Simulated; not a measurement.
The relaxed structure here is a generated cell of Ir: the first start was made by placing the elements on the sites of a structure type, and the end was not matched to a known phase here, so it may be hypothetical. Known forms of Ir include space group No. 225.

The end point of a relaxation of Ir. Space group Fmmm (No. 69). Computed with r2SCAN (plane waves to 500 eV, PAW, scalar-relativistic).

```cif
data_Ir8
_chemical_formula_sum 'Ir8'
_space_group_name_H-M_alt 'Fmmm'
_space_group_IT_number 69
_space_group_name_Hall '-F 2 2'
_cell_length_a 2.66815
_cell_length_b 4.60440
_cell_length_c 9.79536
_cell_angle_alpha 90.000
_cell_angle_beta 90.000
_cell_angle_gamma 90.000
loop_
_space_group_symop_operation_xyz
  'x, y, z'
  '-x, -y, -z'
  '-x, -y, z'
  'x, y, -z'
  'x, -y, -z'
  '-x, y, z'
  '-x, y, -z'
  'x, -y, z'
  'x, y+1/2, z+1/2'
  '-x, -y+1/2, -z+1/2'
  '-x, -y+1/2, z+1/2'
  'x, y+1/2, -z+1/2'
  'x, -y+1/2, -z+1/2'
  '-x, y+1/2, z+1/2'
  '-x, y+1/2, -z+1/2'
  'x, -y+1/2, z+1/2'
  'x+1/2, y, z+1/2'
  '-x+1/2, -y, -z+1/2'
  '-x+1/2, -y, z+1/2'
  'x+1/2, y, -z+1/2'
  'x+1/2, -y, -z+1/2'
  '-x+1/2, y, z+1/2'
  '-x+1/2, y, -z+1/2'
  'x+1/2, -y, z+1/2'
  'x+1/2, y+1/2, z'
  '-x+1/2, -y+1/2, -z'
  '-x+1/2, -y+1/2, z'
  'x+1/2, y+1/2, -z'
  'x+1/2, -y+1/2, -z'
  '-x+1/2, y+1/2, z'
  '-x+1/2, y+1/2, -z'
  'x+1/2, -y+1/2, z'
loop_
_atom_site_label
_atom_site_type_symbol
_atom_site_symmetry_multiplicity
_atom_site_Wyckoff_symbol
_atom_site_fract_x
_atom_site_fract_y
_atom_site_fract_z
_atom_site_occupancy
Ir1 Ir 8 i 0.00000 0.00000 0.12738 1
```
(The calculation used a cell of 2 atoms; values per cell refer to that cell.)

For Ir, the volume per atom is 15.04 Å³ and the band gap is no gap (metallic). The density of states at the Fermi level comes out as about 1.2 states/eV/atom (0.05 eV Fermi–Dirac broadening, 20×20×20 k-mesh), the shortest distances comes out as Ir–Ir 2.50 Å and the k-mesh is 20×20×20.

Band energies at high-symmetry points (eV from the Fermi level; labels of this space group; no spin-orbit coupling), from −5 eV up to 1.4 eV:

```json
[
 {"point": "Γ", "energies": "-3.15 -3.09 -2.97 -2.71 -1.07 -0.98 -0.43 -0.06 1.06"},
 {"point": "Y", "energies": "-4.59 -1.46 -1.34 -1.04 -0.31"},
 {"point": "T", "energies": "-3.02 -2.93 -1.22 1.06"},
 {"point": "Z", "energies": "-3.70 -3.41 -2.99 -2.65 -2.61 -1.76 -0.55 0.41"},
 {"point": "Σ0", "energies": "-4.81 -4.75 -4.74 -4.14 -2.22 -1.92 -1.91 -1.66 1.39"},
 {"point": "U0", "energies": "-4.81 -4.75 -4.74 -4.14 -2.22 -1.92 -1.91 -1.66 1.39"},
 {"point": "C0", "energies": "-4.61 -4.40 -4.20 -3.01 -2.20 -1.94 -0.52"},
 {"point": "A0", "energies": "-4.61 -4.40 -4.20 -3.01 -2.20 -1.94 -0.52"}
]
```

No spin polarisation in the result.

The run could not lose the symmetry of its start: the end is stationary, and may be a saddle point rather than a minimum.
